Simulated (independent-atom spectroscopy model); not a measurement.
## LaSi₂Ni₂: X-ray fluorescence

Material: LaSi₂Ni₂, density 6.356 g/cm³ (from a cell in the Crystallography Open Database). Simulated primary fluorescence of a thick homogeneous sample (Sherman equation, xraylib cascade cross sections); no secondary enhancement or detector response. Only a fixed set of main lines is modelled (Kα, Kβ; from Sc Lℓ, Lη, Lα, Lβ1-4,6,15, Lγ1-3; from Gd Mα and Mβ, which are rough), and Siegbahn partners within 80 eV are merged at their weighted mean. Lines under 1 keV or 0.3 % are left out.

Conditions: 59.54 keV photons, incidence 60°, take-off 40° from the surface.

```csv
energy (keV),assignment,relative intensity,depth (μm)
4.649,"La Lα1,2",0.44,3.6
7.472,"Ni Kα1,2",0.46,4.5
33.034,La Kα2,53.2,98
33.442,La Kα1,100.0,100
37.720,La Kβ3,12.3,120
37.801,La Kβ1,24.0,120
38.728,La Kβ2,8.2,130
```

The depth is the 1/e sampling depth of each line in this geometry.

No peak is listed for Si: its lines are not excited, lie outside the range or fall under the cut.
